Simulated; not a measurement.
A starting guess for CdSnN$_{2}$:

```
CELL_PARAMETERS angstrom
      1.65213     0.95386     5.47053
     -1.65213     0.95386     5.47053
      0.00000    -1.90772     5.47053
ATOMIC_POSITIONS crystal
  Cd 0.00000 0.00000 0.00000
  Sn 0.50000 0.50000 0.50000
  N  0.75853 0.75853 0.75853
  N  0.24147 0.24147 0.24147
```

What pressure and largest force component does PBE (plane waves, PAW) find here?

1.8 GPa and 0.59 eV/Å.

Cell and atoms are relaxed under the start's symmetry. What changes?

The volume grows by 1.8 % and the energy changes by -13 meV/atom; space group R-3m. Structure at the end of this first relaxation, on a coarse k-mesh:
```
CELL_PARAMETERS angstrom
      1.64613     0.95039     5.60992
     -1.64613     0.95039     5.60992
      0.00000    -1.90078     5.60992
ATOMIC_POSITIONS crystal
  Cd 0.00000 0.00000 0.00000
  Sn 0.50000 0.50000 0.50000
  N  0.76183 0.76183 0.76183
  N  0.23817 0.23817 0.23817
```

The start of the workflow was typed in or built on a structure type; neither database checked (COD, Materials Project) lists it. Whether it is the stable phase at ambient conditions was not checked. The PBE relaxation kept the symmetry of its start; its stability against distortions is not shown here. Spin–orbit coupling is left out wherever it is not named.

Potentials: the earlier of the program's two PAW sets.
